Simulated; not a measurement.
LiH (rock salt, Fm-3m) at seven volumes, the unnamed program at the PBE level (PAW), scaled uniformly. One row is withheld.

```
V (Å³/atom)  P (GPa)  gap on the k-mesh (eV)
-----------  -------  ----------------------
7.317           4.01                    2.91
7.558           2.50                    2.94
7.800           1.17                    2.96
8.041           0.01                    2.98
8.282          -1.02                    3.01
8.523              ?                       ?
8.765          -2.71                    3.04
```

Problem. Fit the shown pressures and predict the withheld one.

Solution. P = (3/2)B₀(x^(7/2) − x^(5/2))[1 + (3/4)(B′ − 4)(x − 1)] with x = (V₀/V)^(2/3). Least squares on the six rows gives V₀ = 8.042 Å³/atom, B₀ = 36.4 GPa, B′ = 3.30. At V = 8.523, x = 0.9620 and P = -1.92 GPa. The run itself gave -1.92 GPa.

Problem. Do the same for the gap.

Solution. A parabola in y = ln(V/V₀) gives E_g = 2.98 + (0.7)y + (-1)y² eV; at y = 0.0581 that is 3.02 eV. The run gave 3.03 eV.

Symmetry was held in the PBE relaxation.

Potentials: the later of the program's two PAW sets.
